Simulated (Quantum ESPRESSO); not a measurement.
## PbBrF (changed cell): field gradients at the nuclei

```xyz
6
Lattice="4.1432 0.0000 0.0000 0.0000 4.1432 0.0000 0.0000 0.0000 7.8156" Properties=species:S:1:pos:R:3 pbc="T T T"
Pb     0.0000     2.0716     6.3097
Pb     2.0716     0.0000     1.5058
Br     2.0716     0.0000     5.0604
Br     0.0000     2.0716     2.7551
F      2.0716     2.0716     0.0000
F      0.0000     0.0000     0.0000
```
The cell was made here from a computed Materials Project entry: strained by +2 % along the unique axis and by -1 % across it, atoms relaxed (PBE without dispersion, pw.x of a modified build of Quantum ESPRESSO, symmetry kept). The parent is PbBrF in P4/nmm; whether this form has been observed was not checked. Stability against distortions was not tested.

Principal values are ordered |Vxx| ≤ |Vyy| ≤ |Vzz|, η = (Vxx − Vyy)/Vzz, and C_Q = eQVzz/h is given by its size. Cores are frozen. Against all-electron runs on small test molecules, this scheme's |Vzz| missed by −5 % on Br, −6 to +4 % (−29 % in KF) on F. Pb had no test against all-electron runs. Spin–orbit coupling is left out, a limit on Pb.

Quadrupole moments taken as inputs (sizes, barn, from the tables of PySCF and pymatgen): ⁷⁹Br 0.313.

Question: What do the calculations give at each independent site (field gradients by the PAW reconstruction of the field gradient on a scalar-relativistic PBE ground state (Quantum ESPRESSO, JTH datasets), 22.5 Ha, k-mesh 6×6×3 through Γ)?

Answer: 
```csv
site,site symmetry,Vzz (10²¹ V/m²),η_Q,∣C_Q∣ (MHz)
"Pb (atoms 1, 2)",4mm,7.96,0.00,–
"Br (atoms 3, 4)",4mm,-6.60,0.00,50.0 (⁷⁹Br)
"F (atoms 5, 6)",-4m2,0.47,0.00,–
```
